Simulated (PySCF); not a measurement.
**H3O2+ (SMILES O[OH2+]): properties at several levels of theory**

**Molecular properties.** Highest occupied level: -17.21 eV (B3LYP/def2-TZVPD, PySCF) [1]. Highest occupied level: -15.42 eV (PBE/def2-TZVPD, PySCF) [1]. Highest occupied level: -20.07 eV (ωB97X/def2-TZVPD, PySCF) [1]. Orbital gap: 8.04 eV (B3LYP/def2-TZVPD, PySCF) [1]. Orbital gap: 5.02 eV (PBE/def2-TZVPD, PySCF) [1]. Orbital gap: 13.93 eV (ωB97X/def2-TZVPD, PySCF) [1].

[1] gas phase, geometry B3LYP-D3(BJ)/def2-TZVP.

Read each number with its level of theory.
